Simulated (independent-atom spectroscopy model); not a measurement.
# X-ray reflectivity of SnO₂ / GaN

Model calculation of the specular X-ray reflectivity by Parratt recursion with Névot-Croce roughness and Henke factors; no beam divergence or background; θ is the grazing angle of incidence, not 2θ. Photon energy 17479.3 eV; layers from the top.

```tsv
layer	density (g/cm³)	thickness (nm)	roughness of its top (nm)
SnO₂	6.84	34.5	0.56
GaN	6.15	substrate	0.79
```

```csv
θ (°),log₁₀ R
0.06,-0.01
0.07,-0.01
0.08,-0.01
0.09,-0.01
0.1,-0.02
0.11,-0.02
0.12,-0.02
0.13,-0.03
0.14,-0.03
0.15,-0.05
0.16,-0.11
0.17,-0.58
0.18,-0.77
0.19,-1.00
0.2,-1.25
0.21,-1.31
0.22,-1.41
0.23,-1.60
0.24,-1.74
0.25,-1.78
0.26,-1.83
0.27,-1.96
0.28,-2.10
0.29,-2.17
0.3,-2.20
0.31,-2.25
0.32,-2.36
0.33,-2.48
0.34,-2.54
0.35,-2.55
0.36,-2.59
0.37,-2.69
0.38,-2.79
0.39,-2.86
0.4,-2.88
0.41,-2.90
0.42,-2.97
0.43,-3.06
0.44,-3.14
0.45,-3.17
0.46,-3.19
0.47,-3.23
0.48,-3.31
0.49,-3.39
0.5,-3.44
0.51,-3.46
0.52,-3.48
0.53,-3.54
0.54,-3.62
0.55,-3.69
0.56,-3.72
0.57,-3.73
0.58,-3.77
0.59,-3.83
0.6,-3.91
0.61,-3.96
0.62,-3.99
0.63,-4.00
0.64,-4.04
0.65,-4.11
```

The reflectivity stays below one half from 0.17° on. Away from its ends the grid shows no minima deeper than 0.02 in log₁₀ R, and log₁₀ R is -4.1 at 0.65°.
